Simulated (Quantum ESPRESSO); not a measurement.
Field gradients of LiNbO3 from PBE PAW (JTH datasets; density from pw.x of a modified build of Quantum ESPRESSO, gradients reconstructed from it by a script), 22.5 Ha, k-mesh 5×5×5 through Γ:

```
LiNbO3
1.0
    2.64243     1.52560     4.84596
   -2.64243     1.52561     4.84596
    0.00000    -3.05121     4.84596
Li Nb O
2 2 6
Direct
  0.63781   0.63781   0.63781
  0.36219   0.36219   0.36219
  0.85560   0.85560   0.85560
  0.14440   0.14440   0.14440
  0.04584   0.43784   0.78391
  0.95416   0.56216   0.21609
  0.78391   0.04584   0.43784
  0.21609   0.95416   0.56216
  0.43784   0.78391   0.04584
  0.56216   0.21609   0.95416
```
Geometry: a computed entry of the Materials Project; it was not checked against measured cells. It is LiNbO3 in R-3; whether this form has been observed was not checked. Stability against distortions was not tested. Forces on the atoms reach 0.46 eV/Å at this level. The run has no spin polarisation.

Vzz is the sum of three terms, each taken along its main axis: the smooth valence density, the ions (nucleus and frozen core) with the augmentation charges of all other spheres, and the all-electron minus smooth density in the atom's own sphere. The split hangs on the datasets.  Cores are frozen. Against all-electron runs on small test molecules, this scheme's |Vzz| missed by −2 to +6 % on O. Nb had no test against all-electron runs.

```
site                         smooth valence density  ions and other spheres  own sphere  Vzz (a.u.)
---------------------------  ----------------------  ----------------------  ----------  ----------
Nb (atoms 3, 4)                               0.177                  -0.187         ___         ___
O (atoms 5, 6, 7, 8, 9, 10)                  -0.016                   0.057         ___         ___
```

Complete the blanks.


- Nb (atoms 3, 4), own sphere: 0.799
- Nb (atoms 3, 4), Vzz (a.u.): 0.789
- O (atoms 5, 6, 7, 8, 9, 10), own sphere: 0.149
- O (atoms 5, 6, 7, 8, 9, 10), Vzz (a.u.): 0.190
